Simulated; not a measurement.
Data:

InSb:
```cif
data_In2Sb2
_chemical_formula_sum 'In2 Sb2'
_space_group_name_H-M_alt 'P63mc'
_space_group_IT_number 186
_space_group_name_Hall 'P 6c -2c'
_cell_length_a 4.67950
_cell_length_b 4.67950
_cell_length_c 7.70036
_cell_angle_alpha 90.000
_cell_angle_beta 90.000
_cell_angle_gamma 120.000
loop_
_atom_site_label
_atom_site_type_symbol
_atom_site_symmetry_multiplicity
_atom_site_Wyckoff_symbol
_atom_site_fract_x
_atom_site_fract_y
_atom_site_fract_z
_atom_site_occupancy
In1 In 2 b 0.33333 0.66667 0.49971 1
Sb1 Sb 2 b 0.33333 0.66667 0.12549 1
```

This is the PBE-relaxed structure.

Problem. All from PBE in a plane-wave PAW code, unless another level is named. Predict the electronic character.

Solution. no gap, with almost no states at the Fermi level (zero-gap or semimetallic).

Problem. What about the formation energy from the elements (no fitted shifts)?

Solution. -115 meV/atom.

Space group P6_3mc (wurtzite). The cell is a constructed one: a structure type filled with these elements; neither database checked (COD, Materials Project) lists it. It is not the phase usual at ambient conditions (space group No. 216). The cell was relaxed with PBE under the symmetry of its start; its stability against distortions is not shown here. The references are the lowest solids computed at this level, not always the standard phases. Spin–orbit coupling is left out wherever it is not named.

Potentials: the later of the program's two PAW sets.
